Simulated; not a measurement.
Computed with DFT PBE, scalar-relativistic, plane waves, PAW. No spin polarisation.

A search for B2As3 relaxed 25 candidates briefly (structure types from databases with the species swapped, cells proposed by chemical analogy and random cells on Wyckoff sites, of up to 10 atoms) and refined the best few, then tested the leader with random kicks.

Formation energies are uncorrected and refer to the elements' standard structures at the same level.

Question: Which structure came out lowest?

Answer: Space group P-1 (No. 2), triclinic, a = 3.460 Å, b = 3.465 Å, c = 14.968 Å, α = 89.6°, β = 89.7°, γ = 60.1°. B on its first site has 4 As at 2.12–2.16 Å; B on its second site has 4 As at 2.10 Å; As on its first site has 1 B at 2.16 Å, 2 As at 2.45–2.46 Å and 1 As at 2.67 Å; As on its second site is surrounded by 4 B at 2.10–2.12 Å; As on its third site is surrounded by 3 B at 2.10 Å and 1 As at 2.59 Å. It came from a cell proposed by chemical analogy (P-3m1), after a further fall when its atoms were moved at random. Its energy over the elements is +0.21 eV/atom, and it has no gap on the mesh. Its phonons weren't computed. 1 candidate of the short list didn't finish refining.

```
B As
1.0
     3.46042    0.00000    0.00000
     1.72944    3.00228    0.00000
     0.08346    0.07824   14.96725
B As
4 6
Direct
  0.17165 0.65934 0.81645
  0.84253 0.32647 0.62997
  0.82835 0.34066 0.18355
  0.15747 0.67353 0.37003
  0.31788 0.36531 0.94850
  0.83880 0.32681 0.77009
  0.51003 0.99382 0.58655
  0.68212 0.63469 0.05150
  0.16120 0.67319 0.22991
  0.48997 0.00619 0.41345
```

It is the lowest found for this formula, but the separate elements lie lower; larger cells weren't tried. The reference form of As is held partly by dispersion forces, which this level lacks. The runs of the search kept here took about 210 CPU minutes on Arm Neoverse V2, a shared host. Some structure types and database cells were kept out of the candidates from the start, so a known form may be missing.
